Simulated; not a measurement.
Kick test of a cell of Li₂NbO₃

It was relaxed at this level from a Materials Project cell.

All numbers below come from DFT PBE, scalar-relativistic, plane waves, PAW. Cutoff 420 eV; k points 10×10×8 on the computed 12-atom cell (Γ-centred); Gaussian smearing, width 0.10 eV; no spin polarisation.

The cell below (12 atoms, space group C2/c (No. 15)) is relaxed within its symmetry.

```yaml
crystal:
  lattice:
    - [2.66928, -4.39207, 0.00080]
    - [2.66928, 4.39207, 0.00080]
    - [-1.91927, 0.00000, 4.78592]
  atoms:
    - { symbol: Li, position: [0.26242, 0.73758, 0.25000] }
    - { symbol: Li, position: [0.57990, 0.42010, 0.25000] }
    - { symbol: Li, position: [0.42010, 0.57990, 0.75000] }
    - { symbol: Li, position: [0.73758, 0.26242, 0.75000] }
    - { symbol: Nb, position: [0.91542, 0.08458, 0.25000] }
    - { symbol: Nb, position: [0.08458, 0.91542, 0.75000] }
    - { symbol: O, position: [0.68021, 0.84045, 0.49724] }
    - { symbol: O, position: [0.84045, 0.68021, 0.99724] }
    - { symbol: O, position: [0.50000, 0.00000, 0.00000] }
    - { symbol: O, position: [0.15955, 0.31979, 0.00276] }
    - { symbol: O, position: [0.00000, 0.50000, 0.50000] }
    - { symbol: O, position: [0.31979, 0.15955, 0.50276] }
```

For the test it was strained at random (σ = 1.5 % a component), the atoms were moved at random (σ = 0.10 Å), and all was relaxed again on a coarse 6×6×4 mesh (in the run’s order of axes) with 0.20 eV smearing, with no symmetry imposed.

**Question.** Is the structure stable against such a distortion?

**Answer.** It doesn't return. The energy falls by 26 meV/atom on that mesh, the volume changes by 2.7 %, and the end has space group P-1 (No. 2) at a loose tolerance. Relaxed again on an 8×8×8 mesh with 0.01 eV smearing, the new structure lies 27 meV/atom below the first (mesh in the axes of the run's cell; the cell below is made exact in the group named). Space group P-1 (No. 2), triclinic, a = 5.062 Å, b = 5.231 Å, c = 5.302 Å, α = 103.2°, β = 115.3°, γ = 102.4°. Li on its first site has 4 O at 2.01–2.13 Å, 1 O at 2.27 Å, 1 O at 2.44 Å, 6 Li at 2.80–3.09 Å and 5 Nb at 2.97–3.23 Å; Li on its second site has 5 O at 2.01–2.18 Å, 5 Li at 2.65–2.99 Å, 1 O at 2.78 Å and 5 Nb at 2.91–3.19 Å; around Nb lie 6 O at 1.94–2.22 Å, 1 Nb at 2.69 Å, 10 Li at 2.91–3.23 Å and 1 Nb at 3.24 Å; O on a site of symmetry 1 has 1 Nb at 1.94 Å, 3 Li at 2.01–2.13 Å and 1 Nb at 2.22 Å; 3 more sites not described.

```cif
data_structure
_symmetry_space_group_name_H-M 'P-1'
_symmetry_Int_Tables_number 2
_cell_length_a 5.0616
_cell_length_b 5.2315
_cell_length_c 5.3018
_cell_angle_alpha 103.233
_cell_angle_beta 115.256
_cell_angle_gamma 102.447
_cell_volume 115.51
loop_
_atom_site_label
_atom_site_type_symbol
_atom_site_symmetry_multiplicity
_atom_site_Wyckoff_symbol
_atom_site_fract_x
_atom_site_fract_y
_atom_site_fract_z
_atom_site_occupancy
Li1 Li 2 i 0.73804 0.71706 0.27054 1
Li2 Li 2 i 0.37616 0.77467 0.54267 1
Nb1 Nb 2 i 0.06566 0.77196 0.90795 1
O1 O 2 i 0.28912 0.50631 0.13431 1
O2 O 2 i 0.17688 0.02144 0.33780 1
O3 O 1 d 0.50000 0.00000 0.00000 1
O4 O 1 g 0.00000 0.50000 0.50000 1
```

Wall-clock times with 12 atoms in the input, where recorded: PBE single point, 6.5 s; PBE cell relaxation (3 runs), 3.1 to 6.5 min each. They ran on one thread of Intel Xeon 6975P-C (Granite Rapids). Launch command: `dft run input.yaml --threads 1 --pin off --max-ram 2560MiB --backend cpu --events-out ev --progress --plain --runs-dir out`. This isn't a like-for-like benchmark. The hosts were shared, so the times are rough. The program was a development build.
